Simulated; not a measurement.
CaPdF6 squeezed and stretched

A database entry relaxed whole under r2SCAN (R-3):

```
Ca Pd F
1.0
     2.59622    1.49893    4.88342
    -2.59622    1.49893    4.88342
     0.00000   -2.99785    4.88342
Ca Pd F
1 1 6
Direct
  0.50000 0.50000 0.50000
  0.00000 0.00000 0.00000
  0.21948 0.62247 0.92826
  0.92826 0.21948 0.62247
  0.62247 0.92826 0.21948
  0.78052 0.37753 0.07174
  0.07174 0.78052 0.37753
  0.37753 0.07174 0.78052
```

The cell was scaled uniformly, its shape held, and the atoms relaxed at each volume with plane-wave PAW DFT (r2SCAN, 500 eV, 6×6×6 Γ-centred mesh, fermi-dirac occupations of width 0.020 eV; no spin, no spin-orbit coupling). One row is withheld.

| volume (Å³/atom) | energy over the lowest (meV/atom) | pressure (GPa) | gap over mesh and path (eV) |
| --- | --- | --- | --- |
| 13.398 | 4.5 | 1.87 | 2.685 |
| 13.683 | 1.9 | 1.12 | 2.689 |
| 13.968 | ? | ? | ? |
| 14.253 | 0.0 | 0.00 | 2.695 |
| 14.538 | 0.4 | -0.46 | 2.693 |
| 14.823 | 1.5 | -0.89 | 2.683 |
| 15.108 | 3.2 | -1.11 | 2.675 |

Question: Fit the pressures of the other rows to the third-order Birch-Murnaghan form.

Answer: With f = [(V₀/V)^(2/3) − 1]/2 and P = 3B₀f(1 + 2f)^(5/2)[1 + 3(B₀′ − 4)f/2], least squares gives V₀ = 14.24 Å³ an atom, B₀ = 24.3 GPa and B₀′ = 7.9; the rows miss the fit by 0.05 GPa. The slope of the energies differs from these pressures by 0.09 GPa.

Question: How does the gap move with volume?

Answer: A parabola in ln(V/V₀) through the other rows has the slope dE_g/d ln V = -0.1 eV at V₀, so by B₀ the gap moves by +3 meV a GPa at this fixed shape: it hardly moves.

Question: What does the withheld row hold?

Answer: The fit gives 0.50 GPa at 13.968 Å³; the run gave 0.47 GPa and 0.4 meV an atom. Its gap is 2.692 eV, against 2.695 eV from the parabola.

Caveats: the shape of the cell was held, so B₀ is an upper bound where the axes differ in stiffness; 0 K, fixed nuclei; the symmetry was kept, and this need not be the phase that is stable at 0 K; one mesh for all volumes; r2SCAN gaps lie as a rule under measured ones; the slope of the gap can be off by tens of per cent, more where shallow d levels or spin-orbit coupling act on the edges; pressure is positive in compression.

Time and hardware: 8 timed runs behind this (inputs of 8 atoms) took 26 to 46 s of wall time each (median 40 s), on 2 threads of Intel Xeon Platinum 8488C (Sapphire Rapids). Launch command: `dft run input.yaml --threads 2 --pin off --max-ram 5632MiB --backend cpu --events-out ev --progress --plain --runs-dir out`. The hosts were shared, and the program was a development build.
